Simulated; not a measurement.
**VCl2O (Immm): spiral energies by the generalised Bloch theorem**

The source of the geometry is a structure from the Materials Project; atoms and cell stay fixed.

Settings: PBE, 8×8×8 k mesh, Fermi–Dirac smearing of 0.05 eV. PAW means the program on its default frozen-core files. Site moments are integrated in spheres about the atoms.

The first input and its command:

```yaml
crystal:
  lattice:
    - [-1.758944, 1.82108, 6.544549]
    - [1.758944, -1.82108, 6.544549]
    - [1.758944, 1.82108, -6.544549]
  atoms:
    - { symbol: V, position: [0.5, 0.0, 0.5], spin: 0.8, spin_axis: [1.0, 0.0, 0.0] }
    - { symbol: Cl, position: [0.627182, 0.627182, 0.0] }
    - { symbol: Cl, position: [0.372818, 0.372818, 0.0] }
    - { symbol: O, position: [0.0, 0.0, 0.0] }
magnetization:
  noncollinear: true
  spin_spiral: { q: [0.0, 0.0, 0.0] }
kpoints:
  mp_grid: { grid: [8, 8, 8] }
scf:
  occupations: { method: fermi_dirac, width: 0.05 }
  lower_state_search: "off"
hamiltonian:
  xc: pbe
  pseudopotentials: { kind: paw }
output:
  eigenvalues: false
```

Command: `dft run input.yaml --threads 2 --pin off --max-ram 6144MiB --backend cpu --events-out ev --progress --plain --runs-dir out`

The input for «spiral at 0.25 of the way from Γ to R» by PAW differs from it in these lines, output keys apart:

```diff
-  spin_spiral: { q: [0.0, 0.0, 0.0] }
+  spin_spiral: { q: [0.0, 0.125, 0.0] }
-  mp_grid: { grid: [8, 8, 8] }
+  mp_grid: { grid: [8, 8, 8], shift: [0.0, 0.5, 0.0] }
```

Flat spirals without spin–orbit coupling: moments start in the xy plane and turn about z by q·R from cell to cell, and their directions inside a cell are free. q runs from Γ to R = (0.000, 0.500, 0.000) in reciprocal cell vectors. Energies count from each method's run at q = 0. Each q is a vector of the k mesh, and the mesh is shifted by q/2 where needed, so that both spin components are sampled on the same points as at q = 0. In the program a GGA is taken by the program's default for non-collinear spins.

Problem. Where along the line is the energy lowest?

Solution. The lowest point lies at 0.500 of the way, 1.6 meV/cell under q = 0, which this mesh may not resolve.
```csv
fraction of Γ–R,|q| (1/Å),ΔF PAW (meV/cell),"largest moment, PAW (μB)"
0.000,0.000,0.0,0.80
0.250,0.231,-0.9,0.79
0.500,0.462,-1.6,0.77
0.750,0.694,-0.4,0.75
1.000,0.925,+0.5,0.75
```

Problem. A further pair of PAW runs: spiral at 0.25 of the way from Γ to R, mesh halved and not shifted, against the same at q = 0. What is the energy difference?

Solution. +0.2 meV/cell, with a largest moment of 0.81 μB. The halved mesh isn't converged.

The runs typed with the search for lower states off end where their start leads.

Cost: 7 timed runs behind this (inputs of 4 atoms) needed 3.6 to 28 s of wall time each (median 23 s), on 2 threads of AMD EPYC 9R45 (Zen 5). The hosts were shared, so the times are rough. The program was a development build.
